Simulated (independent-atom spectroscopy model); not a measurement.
# TiAg₂O₃: ion backscattering

Material: TiAg₂O₃, density 6.203 g/cm³ (from a DFT-relaxed cell). Simulated ion backscattering from a thin film (Rutherford cross sections with L'Ecuyer screening, mean atomic weights, no energy loss or resonances); ideal resolution, and atoms about as light as the ion give no peak.

Conditions: 2 MeV ⁴He ions, scattering angle 170°.

```
energy (keV)  assignment  relative intensity  kinematic factor  cross section (b/sr)
         725           O                 3.9            0.3625                0.0741
        1434          Ti                10.9            0.7170                 0.626
        1726          Ag               100.0            0.8630                  2.87
```
